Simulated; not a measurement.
SiS2:
```yaml
crystal:
  lattice:
    - [-2.90026, 4.95257, 2.77295]
    - [2.90026, -4.95257, 2.77295]
    - [2.90026, 4.95257, -2.77295]
  atoms:
    - { symbol: Si, position: [0.75000, 0.75000, 0.00000] }
    - { symbol: Si, position: [0.25000, 0.25000, 0.00000] }
    - { symbol: S, position: [0.88532, 0.80029, 0.68561] }
    - { symbol: S, position: [0.11468, 0.19971, 0.31439] }
    - { symbol: S, position: [0.61468, 0.30029, 0.91497] }
    - { symbol: S, position: [0.38532, 0.69971, 0.08503] }
```

Relaxed with r²SCAN. Special points in fractions of this cell's reciprocal vectors: Γ (0.000, 0.000, 0.000); X (0.500, -0.500, 0.500); F0 (0.336, -0.336, 0.664); Σ0 (-0.336, 0.336, 0.336); Λ0 (0.328, 0.328, -0.328); G0 (0.672, -0.328, 0.328); R (0.000, 0.500, 0.000); W (0.250, 0.250, 0.250); S (0.500, 0.000, 0.000); T (0.000, 0.000, 0.500).

List the band energies nearest the valence-band maximum at these points for r²SCAN (plane waves, PAW).

In eV from the valence-band maximum; about four levels below and three above (degenerate sets whole), none deeper than 8.9 eV; points with the same levels are listed once.

```tsv
k	below	above
Γ	-1.71 -0.93 -0.84 -0.38	4.12 4.54 4.56
X	-1.98 -1.97 -1.44 -0.17	3.44 4.52 4.80
F0	-1.95 -1.77 -1.08 -0.03	3.97 4.56 5.35
Λ0	-1.58 -0.97 -0.96 -0.75	3.38 4.15 4.91
R	-0.93 -0.93 -0.72 -0.72	3.82 3.82 5.17 5.17
W	-0.89 -0.89 -0.83 -0.83	3.88 3.88 5.06 5.06
S	-1.19 -1.19 -0.74 -0.74	3.86 3.86 5.43 5.43
T	-1.91 -1.42 -1.09 -0.03	4.46 5.09 5.33 5.33
```

Space group Ibam. The cell was relaxed with r²SCAN under the symmetry of its start. A crystal of weakly bound chains computed without a dispersion correction: the cell and the soft elastic constants depend strongly on that.

Potentials: the earlier of the program's two PAW sets.
